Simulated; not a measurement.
An unnamed-code run. Input:

Unnamed-code input:
```yaml
crystal:
  lattice:
    - [3.1832964877, 0.0, 0.0]
    - [-1.5916482438, 2.7568156261, 0.0]
    - [0.0, 0.0, 5.1223984675]
  atoms:
    - { symbol: Zr, position: [0.3333333333, 0.6666666667, 0.75] }
    - { symbol: Zr, position: [0.6666666667, 0.3333333333, 0.25] }
kpoints:
  mp_grid: { grid: [15, 15, 8] }
basis: { xc_grid: 2 }
hamiltonian:
  xc: pbesol
  pseudopotentials: { paw: { folder: ./paw }, kind: paw }
scf:
  occupations: { method: gaussian, width: 0.1 }
relax:
  f_tol: 0.002
  max_steps: 60
  cell: { stress_tol: 0.008 }
output: { eigenvalues: true }
```

Output (shortened):

```
Relaxation: its limit of steps is 60 (relax.max_steps)
Pseudopotentials: kind: paw
Pseudopotential: Zr, paw, valence charge 12
Functional definition: PBEsol
Crystal: 2 atoms, lattice volume = 44.953 Å³
Basis set: ecut = 420 eV, 881 PW (Γ), exchange–correlation on 48×48×72 points (8 copies of the dense FFT grid, shifted against one another)
Bands: 16, of which v1, the nominal top of the filled ones, is band 12 counted from 1 (11 counted from 0)
Symmetry: 24 space group operations
Space group: P63/mmc (ITA 194), of the structure as read, at distance tolerance 3.6e-5 Å
k-points: 135 of 1800
PAW frozen core: Zr, regenerated for the run's functional, and the local potential with it
Initial density: superposition of atomic densities (chi_scale 0.1, normalization cell)
Initial wavefunctions: pseudopotential atomic-orbital guess
Eigensolver: davidson
Functional: x = pbesol(κ = 0.804, μ = 0.12345679012345678), c = pbesol(β = 0.046)
all-band conjugate gradients solve this SCF's bands
SCF 1 converged in 6 iterations: F = -8257.322178 eV  dr2 = 1.84e-8
relax step   1: F+E_penalty+E_count = -8257.32217844 eV  Δ(F+E_penalty+E_count) = +0.000e0 eV  max|allowed force component| = 1.388e-16 eV/Å  Δτ_max = 0.0000 Å  P = -0.051 GPa  Ω = 44.953 Å³  (6 SCF iters, dr2 threshold 1.00e-7 eV, accepted)
density extrapolation: transplant  |δρ|_rms = 2.184e-2 e/Å³  SAD shift = 1.026e-3 e/Å³
Crystal: 2 atoms, lattice volume = 44.902 Å³
Basis set: ecut = 420 eV, 857 PW (Γ), exchange–correlation on 48×48×72 points (8 copies of the dense FFT grid, shifted against one another)
Initial density: handed on by an earlier stage of this run
Initial wavefunctions: those handed on with the density
SCF 2 converged in 3 iterations: F = -8257.322184 eV  dr2 = 2.40e-9
relax step   2: F+E_penalty+E_count = -8257.32218442 eV  Δ(F+E_penalty+E_count) = -5.972e-6 eV  max|allowed force component| = 6.939e-17 eV/Å  Δτ_max = 0.0000 Å  P = +0.070 GPa  Ω = 44.902 Å³  energy of the carried Pulay correction = +1.634e-6 eV  (3 SCF …
density extrapolation: transplant  |δρ|_rms = 2.185e-2 e/Å³  SAD shift = 4.760e-4 e/Å³
Crystal: 2 atoms, lattice volume = 44.930 Å³
SCF 3 converged in 3 iterations: F = -8257.322190 eV  dr2 = 2.01e-10
relax step   3: F+E_penalty+E_count = -8257.32219026 eV  Δ(F+E_penalty+E_count) = -5.841e-6 eV  max|allowed force component| = 2.868e-16 eV/Å  Δτ_max = 0.0000 Å  P = +0.006 GPa  Ω = 44.930 Å³  energy of the carried Pulay correction = +7.334e-7 eV  (3 SCF …
density extrapolation: transplant  |δρ|_rms = 2.184e-2 e/Å³  SAD shift = 6.056e-5 e/Å³
Crystal: 2 atoms, lattice volume = 44.933 Å³
SCF 4 converged in 3 iterations: F = -8257.322190 eV  dr2 = 7.14e-12
relax step   4: F+E_penalty+E_count = -8257.32219032 eV  Δ(F+E_penalty+E_count) = -5.884e-8 eV  max|allowed force component| = 8.327e-17 eV/Å  Δτ_max = 0.0000 Å  P = +0.001 GPa  Ω = 44.933 Å³  energy of the carried Pulay correction = +6.559e-7 eV  (3 SCF …
Crystal: 2 atoms, lattice volume = 44.933 Å³
Initial wavefunctions: pseudopotential atomic-orbital guess (no wavefunctions were taken with the density)
SCF 5 converged in 4 iterations: F = -8257.322190 eV  dr2 = 6.43e-14
relax step   5: F+E_penalty+E_count = -8257.32218973 eV  Δ(F+E_penalty+E_count) = +5.819e-7 eV  max|allowed force component| = 8.789e-17 eV/Å  Δτ_max = 0.0000 Å  P = +0.001 GPa  Ω = 44.933 Å³  stress off target by 1.65e-3 GPa  SCF on the basis re-selected at …
SCF converged after 4 iterations
Stability not checked: this state was not tested for a lower state beside it, because too few of the mixer's solves of this state at the end of the SCF gave a …
Free energy (F): -8257.322190 eV
Harris-Foulkes:  -8257.322190 eV  (|F-HF|=0.00e0)
Internal energy: -8257.311963 eV  (E = F + TS)
E sigma→0 (E₀):  -8257.317077 eV
Entropy (-TS):   -0.010226 eV (-5.113 meV/atom)
Fermi energy:    14.446775 eV
--- Per-component energies (eV) ---
  E_band       = -181.328631
  E_kinetic    = 632.632293
  E_local      = -1177.246206  (includes V_loc(G=0)·N_el)
  E_nonlocal   = 153.871147
  E_hartree    = 382.431228
  E_xc         = -307.180581
  E_vxc        = -364.619233  (∫ρ·V_xc dr)
  E_paw        = -5819.847266  (= ΣΔE_a)
  E_vpaw       = -190.829037  (= ΣTr[D̂ρ^β])
  E_aug_tail   = -0.000050  (compensation charges beyond the density's cutoff)
  E_ewald      = -2122.303971
  E_core_change = 0.331442  (= ΣΔE_core)
  E_smearing   = -0.010226  (= −TS)
  E_closure    = 0.000000  (closes the sum)
  Σ components = -8257.322190   (vs F -8257.322190, Δ=0.00e0)
--- Forces (eV/Å), atoms counted from 1 ---
  atom   1  Zr     0.00000000     0.00000000     0.00000000
  atom   2  Zr     0.00000000     0.00000000     0.00000000
  max |Σ_I F_I| component: 3.70e-17 eV/Å
--- Stress (GPa, compression-positive) ---
        0.001650       0.000000       0.000000
        0.000000       0.001650       0.000000
        0.000000       0.000000      -0.001524
  P = ⅓ Tr σ = 0.0006 GPa (0.006 kbar)
  The stress holds the Pulay correction. Without it, at fixed plane waves, as pw.x and ABINIT print it: P = -0.0045 GPa
  The stress includes an estimate of the error left by incomplete SCF convergence (largest component  0.0000 GPa; it does not cover the PAW one-centre terms).
--- Band table (eV; the first three rows and the last of 135) ---
  k-point 0: bands = ["-34.2222", "-34.0470", "-12.8402", "-11.8581", "-11.8581", "-11.7202", "-11.7063", "-11.7063", "8.7012", "11.2898", "15.3068", "15.3068", "15.3706", "15.6784", "16.0145", "16.0145"]
  k-point 1: bands = ["-34.2157", "-34.0538", "-12.8004", "-11.8523", "-11.8523", "-11.7662", "-11.7122", "-11.7122", "8.8362", "11.2854", "15.2406", "15.2406", "15.2678", "15.4262", "15.9157", "15.9157"]
  k-point 2: bands = ["-34.1970", "-34.0731", "-12.6862", "-11.8954", "-11.8361", "-11.8361", "-11.7288", "-11.7288", "9.2216", "11.2203", "14.8894", "14.9974", "15.1438", "15.1438", "15.6812", "15.6812"]
  k-point 134: bands = ["-34.0191", "-34.0191", "-12.5843", "-12.5843", "-12.3369", "-12.3369", "-11.8998", "-11.8998", "12.9134", "12.9134", "13.1172", "13.1172", "14.4471", "14.4471", "16.4964", "16.4964"]
  band table: 16 of 16 bands, residual norms ≤ 1.0e-3 eV
--- Relaxed structure (4 steps of the walk, 4 accepted, 1 SCFs on fresh bases) ---
  F+E_penalty+E_count = -8257.32218973 eV   max|allowed force component| = 8.789e-17 eV/Å   (the final SCF, on the basis selected at the relaxed cell)
to start a new deck from the relaxed geometry:
  cell:  # Å, volume = 44.9329 Å³
    - [3.183771171666216, -2.8871872743255453e-11, 0.0]
    - [-1.5918855858081045, 2.7572267145139264, 0.0]
    - [0.0, 0.0, 5.118586763150342]
  atoms:
    - { symbol: Zr, position: [0.33333333333333337, 0.6666666666666665, 0.7499999999999999] }
    - { symbol: Zr, position: [0.6666666666666667, 0.33333333333333326, 0.24999999999999997] }
```

Cost: very roughly 40 core-seconds on shared cores.

Space group P6_3/mmc (hcp (Mg type)). The PBEsol relaxation kept the symmetry of its start. No spin polarisation was allowed. Spin–orbit coupling is left out wherever it is not named.

Potentials: the earlier of the program's two PAW sets. The files were generated under PBE; for other functionals the program regenerates the frozen cores, and for LDA and PBEsol the local potential too.

The unnamed code is a plane-wave DFT program.
